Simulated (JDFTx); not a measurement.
AlRh(110) slab cut from bulk AlRh (space group Pm-3m, indices of the conventional cell, lattice of the Materials Project entry mp-364, not re-optimised): 8 atoms in 4 planes, a 1x1 cell of 12.54 Å² (|a| = 2.977, |b| = 4.211 Å), 6.6 Å between the outermost planes, Al/Rh outermost, slab composition Al4Rh4, cell height 22.3 Å, 8×6×1 k mesh, Fermi smearing 0.01 Ha, no spin polarisation. Whether this polymorph is the ambient one wasn't checked.

Profiles through the double layer of this slab, charged, in CANDLE, water, 1 M KF; PBE, GBRV ultrasoft potentials, plane waves to 20/100 Ha, JDFTx (a modified build). z is the height above the outermost atoms, φ the plane-averaged electrostatic potential energy of an electron (zero in the bulk liquid), ρ_b the bound charge of solvent and ions, s the cavity shape function (0 in the solid, 1 in the liquid).

| z (Å) | n (e/Å³) | s | φ (eV) | ρ_b (10⁻³ e/Å³) |
|---|---|---|---|---|
| 0.90 | 0.1421 | 0.00 | -3.191 | -0.01 |
| 1.37 | 0.0478 | 0.00 | -1.419 | -0.57 |
| 1.83 | 0.0148 | 0.00 | -0.335 | -4.54 |
| 2.30 | 0.0043 | 0.05 | -0.055 | -1.58 |
| 2.76 | 0.0012 | 0.26 | -0.025 | 0.74 |
| 3.23 | 0.0003 | 0.56 | -0.018 | 0.30 |
| 3.69 | 0.0001 | 0.84 | -0.015 | 0.08 |
| 4.15 | 0.0000 | 0.98 | -0.012 | 0.02 |
| 4.62 | 0.0000 | 1.00 | -0.011 | 0.00 |
| 5.08 | 0.0000 | 1.00 | -0.009 | 0.00 |
| 5.55 | 0.0000 | 1.00 | -0.008 | 0.00 |
| 6.01 | 0.0000 | 1.00 | -0.007 | 0.00 |
| 6.48 | 0.0000 | 1.00 | -0.006 | 0.00 |
| 6.94 | 0.0000 | 1.00 | -0.005 | 0.00 |
| 7.41 | 0.0000 | 1.00 | -0.004 | 0.00 |

Question: Is the electrode positively or negatively charged, and roughly by how much?

Answer: Positively: σ = 4.2 μC/cm² per face. The liquid's bound charge is of the opposite sign overall, and far from the surface φ decays with the screening length (3.0 Å).
